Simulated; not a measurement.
**Trial structures of MgGeAs2**

MgGeAs2 was placed in 17 structures, taken from a database of computed structures, borrowed from other compounds or built from prototypes, and relaxed with PBEsol and then r2SCAN+rVV10, symmetry kept. Energies are static, from a final single point; gaps are the least over its mesh and special points. Computed values for non-magnetic cells; some structures come from databases, others from prototypes and may be hypothetical.

```csv
start,ends in,volume (Å³/atom),"energy, r2SCAN+rVV10 (meV/atom)","gap, r2SCAN+rVV10 (eV)",shaken (PBEsol)
database cell I-42d (8 atoms),I-42d,24.41,0,1.26,returns (8 atoms)
ordering on wurtzite (b),Pmn2_1,24.61,97,metal,returns (16 atoms)
RbScO2 type (No. 194),P6_3/mmc,20.03,275,metal,"distorts, same energy"
AlCuO2 type (No. 166),R-3m,28.24,543,metal,falls 338 meV
ordering on zincblende (c),P-4m2,24.41,67,metal,returns (16 atoms)
ordering on zincblende,I-42d,24.41,0,1.26,returns (16 atoms)
CaCeN2 type (No. 123),P4/mmm,19.64,235,metal,falls 35 meV
ordering on zincblende (f),R3m,25.33,237,metal,falls 109 meV
ordering on wurtzite (c),P3m1,24.95,136,metal,not tested
MgZrN2 type (No. 141),I4_1/amd,19.78,225,metal,falls 119 meV
ordering on zincblende (b),Pmn2_1,24.69,64,metal,returns (16 atoms)
ordering on wurtzite,Pmc2_1,24.48,40,0.11,returns (16 atoms)
ordering on zincblende (d),R3m,24.94,127,metal,returns (16 atoms)
LiScO2 type (No. 141),I4_1/amd,19.78,225,metal,falls 119 meV
ordering on zincblende (e),P-4m2,24.90,172,metal,falls 48 meV
LiGaO2 type (No. 166),R-3m,19.73,223,metal,undecided on its mesh
ordering on wurtzite (d),P3m1,25.16,242,metal,falls 108 meV
```
Energies count from the lowest cell; the last column tells what a randomly displaced small cell does when relaxed without symmetry, which tests only the distortions that fit it.

Of the symmetric cells the lowest is the one started from ordering on zincblende, which ends in I-42d (No. 122), 40 meV an atom below the next (ordering on wurtzite). With PBEsol some shaken cells land within 15 meV an atom of the lowest symmetric one. Other structures, not tried here, could lie lower.

The start from database cell I-42d (8 atoms) relaxes into the same structure as ordering on zincblende. The start from LiScO2 type (No. 141) relaxes into the same structure as MgZrN2 type (No. 141). The falls are PBEsol's, in meV an atom on the shaken cell's own mesh; a cell that falls isn't a minimum, and its place in the table may change once it distorts.

The cells in order of energy (the first three):
- ordering on zincblende: I-42d, 24.41 Å³ an atom. Mg is surrounded by 4 As at 2.61 Å; As is surrounded by 2 Ge at 2.43 Å and 2 Mg at 2.61 Å; Ge is surrounded by 4 As at 2.43 Å.
- ordering on wurtzite: Pmc2_1, 24.48 Å³ an atom. Around Mg lie 4 As at 2.56–2.63 Å; around Ge lie 4 As at 2.40–2.47 Å; around As lie 2 Ge at 2.47 Å and 2 Mg at 2.61–2.63 Å; around As lie 2 Ge at 2.40–2.43 Å and 2 Mg at 2.56 Å.
- ordering on zincblende (b): Pmn2_1, 24.69 Å³ an atom. Mg has 4 As at 2.53–2.69 Å; As has 1 Ge at 2.34 Å and 3 Mg at 2.53–2.58 Å; Ge has 4 As at 2.34–2.53 Å; As has 3 Ge at 2.45–2.53 Å and 1 Mg at 2.69 Å.

The lowest symmetric cell:
```
CELL_PARAMETERS angstrom
-2.97449 2.97449 5.51846
2.97449 -2.97449 5.51846
2.97449 2.97449 -5.51846
ATOMIC_POSITIONS crystal
Mg 0.00000 0.00000 0.00000
As 0.37500 0.39999 0.52499
Mg 0.75000 0.25000 0.50000
As 0.14999 0.62500 0.02499
Ge 0.50000 0.50000 0.00000
As 0.87500 0.85001 0.47501
Ge 0.25000 0.75000 0.50000
As 0.60001 0.12500 0.97501
```

The runs are scalar-relativistic, without spin-orbit coupling.

Wall-clock times: r2SCAN+rVV10 single point (17 runs, 4 to 8 atoms), 15 to 80 s each on 2 to 4 threads; PBEsol relaxation (33 runs, 4 to 16 atoms), 16 s to 14 min each on 2 to 4 threads, plus one NVIDIA H100 GPU for 9 of the runs; r2SCAN+rVV10 relaxation (17 runs, 4 to 8 atoms), 24 s to 2.9 min each on 2 to 4 threads. They ran on 2 to 4 threads of various AMD EPYC, Arm Neoverse and Intel Xeon processors, plus one NVIDIA H100 GPU for 9 of the runs. Launch command of the longest: `dft run input.yaml --threads 2 --pin off --max-ram 2211MiB --backend cpu --events-out ev --progress --plain --runs-dir out`. The times give a sense of scale, and aren't a controlled comparison. The hosts were shared with other jobs. The program was a development build.
